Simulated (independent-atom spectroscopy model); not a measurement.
Angle-resolved photoemission from 1.3 nm ZrO₂ on SiO₂

Calculated: angle-resolved photoelectron peak ratio of a uniform film on a substrate, with effective attenuation lengths from TPP-2M inelastic mean free paths (nominal band gaps) corrected for elastic scattering by the single-scattering albedo, Dirac-Hartree-Slater cross sections, magic-angle geometry in the dipole approximation. Angles are from the surface normal. Film ZrO₂ (5.4 g/cm³) on SiO₂ (2.2 g/cm³), photon energy 1253.6 eV, peaks Zr 3p3/2 (film) and Si 2s (substrate).

Attenuation lengths: 1.55 nm for the film peak in the film, 1.81 nm for the substrate peak in the film and 2.93 nm in the substrate.

The ratio is R = R∞·[1 − exp(−d/(L_f cos θ))]/exp(−d/(L_s cos θ)), with L_f and L_s the first two lengths and R∞ = 3.264 the ratio of the bulk signals, which holds the third.

| emission angle (°) | film/substrate ratio |
| --- | --- |
| 0 | 3.80 |
| 10 | 3.88 |
| 20 | 4.14 |
| 30 | 4.64 |
| 40 | 5.55 |
| 45 | 6.27 |
| 50 | 7.28 |
| 55 | 8.79 |
